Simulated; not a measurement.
**Phonons of ThPd2Si2 in the ThCr2Si2-type structure**

Method: PBEsol, scalar-relativistic; no spin polarisation; PAW, 420 eV, Gaussian smearing of 0.15 eV; PAW files: the program's generated set soft_2.

```yaml
crystal:
  lattice:
    - [-2.09060, 2.09060, 4.98801]
    - [2.09060, -2.09060, 4.98801]
    - [2.09060, 2.09060, -4.98801]
  atoms:
    - { symbol: Th, position: [0.00000, 0.00000, 0.00000] }
    - { symbol: Pd, position: [0.75000, 0.25000, 0.50000] }
    - { symbol: Pd, position: [0.25000, 0.75000, 0.50000] }
    - { symbol: Si, position: [0.38173, 0.38173, 0.00000] }
    - { symbol: Si, position: [0.61827, 0.61827, 0.00000] }
```

The start was a prototype's sites filled with these elements; the Crystallography Open Database holds the compound in this structure.

Force constants come from finite displacements in a 2×2×2 supercell (the unit cell's 12×12×12 k-mesh, folded to it); the long-range dipole term is not included. Points in reciprocal vectors of this cell: Γ = (0.000, 0.000, 0.000), X = (0.000, 0.000, 0.500), P = (0.250, 0.250, 0.250), N = (0.000, 0.500, 0.000), M = (0.500, 0.500, -0.500), S = (0.294, 0.706, -0.294), S0 = (-0.294, 0.294, 0.294), R = (-0.088, 0.088, 0.500), G = (0.500, 0.500, -0.088).

Frequencies at the named points (cm⁻¹, imaginary ones negative):
| point | ω (cm⁻¹) |
| --- | --- |
| Γ | 0 0 0 95 111 111 117 117 131 254 285 285 307 307 422 |
| X | 90 90 91 99 109 115 120 127 160 251 297 302 303 319 399 |
| P | 93 93 94 102 102 118 118 127 157 252 298 298 313 313 399 |
| N | 79 80 85 89 90 97 121 124 126 255 294 296 303 307 403 |
| M | 74 74 88 88 96 119 119 120 136 268 288 288 303 303 420 |
| S | 76 83 87 87 96 97 121 125 129 257 294 297 304 306 404 |
| S0 | 76 83 87 87 96 97 121 125 129 257 294 297 304 306 404 |
| R | 88 89 92 102 106 113 120 125 156 252 298 300 304 316 399 |
| G | 88 89 92 102 106 113 120 125 156 252 298 300 304 316 399 |

Q: Is the structure dynamically stable along this path, and where does the spectrum end?

A: Yes: no branch is imaginary beyond numerical noise. The highest frequency is 422 cm⁻¹, at Γ. Points that don't fit the supercell are interpolated.

Q: What does the harmonic approximation give for the vibrational free energy, entropy and heat capacity?

A: Zero-point energy 34.4 meV/atom.
| T (K) | F_vib (meV/atom) | S (J/K per mole of atoms) | C_V (J/K per mole of atoms) |
| --- | --- | --- | --- |
| 100 | 29.8 | 11.7 | 15.0 |
| 200 | 10.8 | 24.3 | 21.0 |
| 300 | -19.3 | 33.3 | 23.0 |
| 400 | -57.4 | 40.0 | 23.8 |
| 500 | -101.8 | 45.4 | 24.2 |
| 600 | -151.2 | 49.8 | 24.4 |
| 700 | -204.8 | 53.6 | 24.5 |
| 800 | -262.0 | 56.9 | 24.6 |
| 900 | -322.5 | 59.8 | 24.7 |
| 1000 | -385.8 | 62.4 | 24.7 |

The highest mode, 422 cm⁻¹, is worth 610 K. At 300 K the heat capacity has reached 92 % of the classical limit 3R = 24.9 J/K per mole of atoms.

The crystal is a metal or nearly so; low and unstable modes depend on mesh and smearing.

Cost: 31 min on 4 threads of Intel(R) Xeon(R) 6975P-C (Granite Rapids) (shared host), peak memory 7.9 GiB.

Spin–orbit coupling, which matters for such heavy elements, is left out.
